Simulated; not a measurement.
## Zr3Ag under strains and displacements

Method: DFT PBEsol, scalar-relativistic, plane waves, PAW.

Cutoff 420 eV; k points 10×10×10 on the computed 4-atom cell (Γ-centred); Gaussian smearing, width 0.10 eV; no spin polarisation.

Reference cell:

```yaml
crystal:
  lattice:
    - [4.56600, 0.00000, 0.00000]
    - [0.00000, 4.56600, 0.00000]
    - [0.00000, 0.00000, 3.98600]
  atoms:
    - { symbol: Zr, position: [0.50000, 0.50000, 0.00000] }
    - { symbol: Zr, position: [0.00000, 0.50000, 0.50000] }
    - { symbol: Zr, position: [0.50000, 0.00000, 0.50000] }
    - { symbol: Ag, position: [0.00000, 0.00000, 0.00000] }
```

Each variant moves atoms of this cell by the vectors given, if any (Å), and then applies a symmetric strain (tensor components, Cartesian axes). The reference cell isn't relaxed at this level. Energies are per atom at zero smearing, counted from the lowest variant. Pressure is positive in compression.

1. strain (xx yy zz yz xz xy, %) -2.34 -2.34 -3.84 0.00 0.00 0.00
2. strain (xx yy zz yz xz xy, %) -0.92 -0.92 -9.93 0.00 0.00 0.00
3. strain (xx yy zz yz xz xy, %) 1.49 1.49 -7.51 0.00 0.00 0.00
4. strain (xx yy zz yz xz xy, %) -0.41 -0.41 -1.92 0.00 0.00 0.00

```tsv
result	ΔE (meV/atom)	P (GPa)
A	0.0	1.21
B	9.5	3.43
C	33.7	8.56
D	82.7	13.72
```

Question: Which variant gave which result?

Answer: A is 4, B is 3, C is 1, D is 2. The pressure falls as the cell grows: from the smallest volume to the largest the variants are 2, 1, 3, 4.

Cost: 4 timed runs behind this (PBEsol single point; inputs of 4 atoms) needed 30 to 35 s of wall time each, on one thread (processor not recorded). Launch command: `dft run input.yaml --threads 1 --pin off --max-ram 1331MiB --backend cpu --events-out ev --progress --plain --runs-dir out`. The program was a development build.
